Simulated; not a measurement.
With plane-wave PAW PBE, SiO₂ in the trigonal phase (P3_121; Si on 3a, O on 6c) relaxes to a = 5.021 Å, c = 5.510 Å. Si has 4 nearest neighbours from 1.63 Å (tetrahedral); O has 2 nearest neighbours from 1.63 Å (bent). Against the elements it lies at -2.76 eV/atom, with no fitted shifts.

It is gapped at this level: 5.68 eV (indirect). The valence maximum lies at K and the conduction minimum at Γ. Electrons at the band edge weigh 0.50 mₑ (isotropic).

The PBE relaxation kept the symmetry of its start. The references are the lowest solids computed at this level, not always the standard phases (solids in place of the gases).

Potentials: the earlier of the program's two PAW sets.
